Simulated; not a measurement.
K (bcc, W type)

```xyz
1
Lattice="-2.6721 2.6721 2.6721 2.6721 -2.6721 2.6721 2.6721 2.6721 -2.6721" Properties=species:S:1:pos:R:3 pbc="T T T"
K      0.0000     0.0000     0.0000
```

The cubic crystal is stretched along [111] and shrunk across it; the ratio is the stretch along the axis over the stretch across it, 1 for the crystal above. The volume and the fractional atomic positions are held.

The numbers are results of r2SCAN (plane waves to 500 eV, PAW, scalar-relativistic), not measurements. E is the zero-smearing estimate. Meshes differ from point to point; differences under 0.01 eV/atom mean nothing. k meshes: 11×11×11, 12×12×12, 13×13×13. K was relaxed with its symmetry unable to fall. The zero of ΔE is the cubic cell at ratio 1. The last digit holds for this mesh only.

```
ratio  ΔE (eV/atom)
-----  ------------
0.800          0.05
1.000          0.00
1.057          0.00
1.314          0.04
1.571          0.08
1.829          0.11
2.000          0.11
2.086          0.11
2.343          0.10
2.600          0.08
2.857          0.06
3.114          0.04
3.371          0.02
3.629          0.01
3.886          0.00
4.000          0.00
4.143          0.00
4.400          0.01
```

Question: Which structure does the crystal take at the ratio 4?

Answer: Fcc (Cu type), Fm-3m (No. 225).

Question: Which structure does the crystal take at the ratio 2?

Answer: Simple cubic, Pm-3m (No. 221).

(A scan under strain: stresses follow from slopes of the energy per volume, elastic moduli from its curvatures.)
